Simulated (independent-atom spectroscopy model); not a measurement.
**Li₇Cr₂O₈: X-ray fluorescence**

Material: Li₇Cr₂O₈, density 2.527 g/cm³ (from a DFT-relaxed cell). Calculated with the Sherman equation for a thick sample under monochromatic light: primary fluorescence only, ideal detector. Only a fixed set of main lines is modelled (Kα, Kβ; from Sc Lℓ, Lη, Lα, Lβ1-4,6,15, Lγ1-3; from Gd Mα and Mβ, which are rough), and Siegbahn partners within 80 eV are merged at their weighted mean. Lines under 1 keV or 0.3 % are left out.

Conditions: 8.048 keV photons, incidence 45°, take-off 45° from the surface.

| energy (keV) | assignment | relative intensity | depth (μm) |
| --- | --- | --- | --- |
| 5.412 | Cr Kα1,2 | 100.0 | 19 |
| 5.947 | Cr Kβ1,3 | 14.0 | 21 |

The depth is the 1/e sampling depth of each line in this geometry.

No peak is listed for Li, O: its lines are not excited, lie outside the range or fall under the cut.
